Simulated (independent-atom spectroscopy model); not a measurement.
Calculated for a thin film: kinematic factor at the mean atomic weight, Rutherford cross section in the laboratory frame with L'Ecuyer screening, area = atoms × cross section. Energy loss, isotope splitting and nuclear resonances are left out, resolution is ideal, and atoms about as light as the ion give no peak. Conditions: 1 MeV ⁴He ions, scattering angle 170°.

Problem. Which composition gives this spectrum?

```
energy (keV)  relative intensity
         517                0.33
         922               100.0
```

In this model the signal per atom, relative to the largest, is 0.0231 for the peak at 517, 1.00 for the peak at 922.

A. MgPt
B. MgPt₂
C. MgPt₃
D. MgPt₇

Solution. D. Assignments: 517 Mg, 922 Pt. Intensity over signal per atom gives Mg 0.33/0.0231 ≈ 14, Pt 100.0/1.00 ≈ 100, in the ratio 1 : 7.
